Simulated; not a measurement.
## Fields on a plane of TiCdO3 (space group R-3)

```
CELL_PARAMETERS angstrom
      2.61559     1.51011     4.93426
     -2.61559     1.51011     4.93426
      0.00000    -3.02022     4.93426
ATOMIC_POSITIONS crystal
  Ti 0.85041 0.85041 0.85041
  Ti 0.14959 0.14959 0.14959
  Cd 0.63658 0.63658 0.63658
  Cd 0.36342 0.36342 0.36342
  O  0.80348 0.43766 0.03631
  O  0.19652 0.56234 0.96369
  O  0.03631 0.80348 0.43766
  O  0.96369 0.19652 0.56234
  O  0.43766 0.03631 0.80348
  O  0.56234 0.96369 0.19652
```

The slice is a (1 -1 0 2) plane (indices of the conventional cell) through the point (0.637, 0.637, 0.637) (fractional), spanned by u = [1 0 -1] and v = [010] in vectors of this cell: u (5.23 Å) and v (5.79 Å, at 90° to u). It covers one period; positions are fractions (u, v).

Atoms on it: Ti at (0.50, 0.53), 0.1 Å off the plane; Cd at (0.00, 0.00); O at (0.82, 0.38), 0.1 Å off the plane. Other atoms lie within 1 Å of the plane.

Calculation: PBEsol (plane waves to 420 eV, PAW, scalar-relativistic). k mesh 8×8×8. Near the nuclei the fields are pseudised (PAW); where an atom keeps semicore shells as valence, they peak there. TiCdO3 is run without spin polarisation. TiCdO3 was relaxed with its symmetry unable to fall.

```
|010000000134310011|
|010000001377630000|
|000000001497530000|
|000000001365310000|
|000000000122100000|
|000100000000000000|
|000000000000000000|
|000000000000000000|
|000000000000001100|
|000000000000013320|
|000000000100136752|
|000000000000144362|
|000012100000158862|
|000122210000149951|
|000012210000013310|
|000001100000000000|
|000000000000000000|
|000000000000000001|
|001000000000000000|
|000000000011100000|
```
Scale: ten equal steps from 0.000 (start of '0') to 0.120 (end of '9'), in the order '0123456789'. Values: density of the highest valence band (whole band, smooth part) in e/Å³. The map has 18 points along u (one character each, u = 0 at the left) and 20 along v (v = 0 in the bottom row). 

```
|xxxxxx00116688999977xxxxxx551100xxxx|
|xxxx00004477889988xxxxxxxxxx330000xx|
|000000336688999977xxxxxxxxxx55330000|
|00224466778888887744xxxxxxxx77664411|
|6677777788887755442222xx447788887766|
|888888887766440000000000447788998888|
|9999998877550000xxxxxx00005577889999|
|99999988772200xxxxxxxxxx002277889999|
|88888888660000xxxxxxxxxx000055778888|
|88888877660000xxxxxxxxxx0000xxxxxx77|
|77888888662200xxxxxxxxxx00xxxxxxxxxx|
|778888887755000000xx000000xxxxxxxxxx|
|77889988775533110000001133xxxxxxxxxx|
|7788888877xx44555544556666xxxxxxxx55|
|6666778877666677888888999988xxxx5555|
|001144667788889999999999999988664411|
|000000336688999999999999998866330000|
|xxxx000044779999999999999977440000xx|
|xxxxxx00116688999999999988662200xxxx|
|xxxxxx00006688999988887777661100xxxx|
```
Scale: ten equal steps from 1.00 (start of '0') to 9.33 (end of '9'), in the order '0123456789'. Values: electrostatic potential energy of an electron, from the cell's mean, in eV. The map has 18 points along u (two characters each, u = 0 at the left) and 20 along v (v = 0 in the bottom row). Points within 0.8 Å of a nucleus are blanked (x), as the pseudised field means little there. Values under 1 eV are set to 1. The zero, the cell's mean, hangs on the PAW cores.

Element round which the density of the highest valence band (whole band, smooth part) is largest on this plane: O. Element round which the density of the lowest conduction band (whole band as if filled, smooth part) is largest on this plane: Ti.
